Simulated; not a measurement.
CdCO3 in space group R-3c (No. 167; Cd on 6b, C on 6a, O on 18e) under volume change, PBE in a plane-wave PAW code, shape and atoms relaxed at each volume.

```tsv
V (Å³/atom)	E − E(relaxed) (meV/atom)	P (GPa)	gap on the k-mesh (eV)
10.920	30.3	9.76	3.19
11.280	12.7	5.99	3.02
11.640	3.0	2.78	2.85
12.000	0.0	0.00	2.67
12.360	2.7	-2.33	2.49
12.720	10.2	-4.28	2.32
13.080	21.7	-5.91	2.14
```

Problem. What does a third-order Birch–Murnaghan fit give for V₀, B₀ and B′?

Solution. V₀ = 12.00 Å³/atom, B₀ = 83.7 GPa, B′ = 4.5.

Problem. How does the gap respond to pressure near equilibrium?

Solution. dE_g/d ln V ≈ -5.9 eV, so dE_g/dP = −(dE_g/d ln V)/B₀ ≈ 70 meV/GPa (for the gap sampled on this mesh).

The workflow started from an entry of the Crystallography Open Database (COD). Whether it is the stable phase at ambient conditions was not checked. Symmetry was held in the PBE relaxation; its stability against distortions is not shown here. Spin–orbit coupling is left out wherever it is not named.

Potentials: the later of the program's two PAW sets.
